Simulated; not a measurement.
In DFT-PBEsol with PAW potentials, Si3N4 in the cubic phase (Fd-3m; Si on 16c, Si on 8b, N on 32e) relaxes to a = 7.743 Å. Si on 16c has 6 nearest neighbours from 1.88 Å (octahedral); Si on 8b has 4 nearest neighbours from 1.78 Å (tetrahedral). Its formation energy from the elements is -1.13 eV/atom, with no fitted shifts.

The Kohn–Sham gap is 3.29 eV (indirect). The valence maximum lies on the K–Γ line, 56 % of the way from K and the conduction minimum at Γ. The screened hybrid HSE06 puts the gap at 4.73 eV. The hole mass is 0.35, 1.1, 5.6 mₑ (principal values).

The bulk modulus is 3080 kbar. The relaxed-ion elastic constants in GPa are C11 = 536, C12 = 195, C44 = 332. The elastic constants imply a Debye temperature near 1290 K. Perturbation theory gives ε∞ = 5.31. Letting the ions move raises it to ε0 = 12.6. Born charges are Si +3.60 to +3.67, N -2.73 e. The phonon dispersion is stable (no imaginary branch). Without the LO–TO term the highest mode at Γ lies at 954 cm⁻¹.

Symmetry was held in the PBEsol relaxation. The references are the lowest solids computed at this level, not always the standard phases (solids in place of the gases).

Potentials: the earlier of the program's two PAW sets. The files were generated under PBE; for other functionals the program regenerates the frozen cores, and for LDA and PBEsol the local potential too.
